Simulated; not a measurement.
**Question.** Name crystals whose computed values (plane-wave PAW PBE) fall in these windows: B₀ by P(V) fit (GPa) 120 to 160; electron conductivity mass (mₑ) 0.43 to 0.58; gap (eV) 4.6 to 6.6.

**Answer.** 

| crystal | B₀ by P(V) fit (GPa) | electron conductivity mass (mₑ) | gap (eV) |
|---|---|---|---|
| SiO2, P6_222 (Si on 3c, O on 6j) | 132 | 0.52 | 5.54 |
Others may fit too.

Not the usual ambient phase: SiO2, P6_222 (Si on 3c, O on 6j). The cell was relaxed under the symmetry of its start.

Potentials: the later of the program's two PAW sets.
